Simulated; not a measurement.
### Question
NiSb (NiAs type, P6_3/mmc) is relaxed with r²SCAN in a plane-wave PAW code. What lattice parameters of the conventional cell result?

### Answer
a = 3.930 Å, c = 5.124 Å.

### Question
Is it a metal or does it have a gap at this level?

### Answer
No gap at this level.

The cell was relaxed with r²SCAN under the symmetry of its start. The run is not spin-polarised. Spin–orbit coupling is left out wherever it is not named.

Potentials: the later of the program's two PAW sets.
